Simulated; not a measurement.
# N, hypothetical body-centred cubic crystal: one structure

```xyz
1
Lattice="-1.2194 1.2194 1.2194 1.2194 -1.2194 1.2194 1.2194 1.2194 -1.2194" Properties=species:S:1:pos:R:3 pbc="T T T"
N      0.0000     0.0000     0.0000
```

Describe the first coordination shell of each independent atom.

N on 2a is surrounded by eight equidistant N at the corners of a cube, all too far away for a normal N–N bond.

Work out the cell volume, the formula units per cell, the volume per atom and the density.

V = 7.25 Å³ for the given cell, Z = 1 (formula unit N), 7.25 Å³ per atom, density 3.21 g/cm³.

Relaxed structure: PBE, not spin-polarised, no dispersion term. The cell is a hypothetical bcc prototype filled with single N atoms, not molecular nitrogen, the stable form at ambient conditions. Analysis: spglib and pymatgen, 0.01 Å.
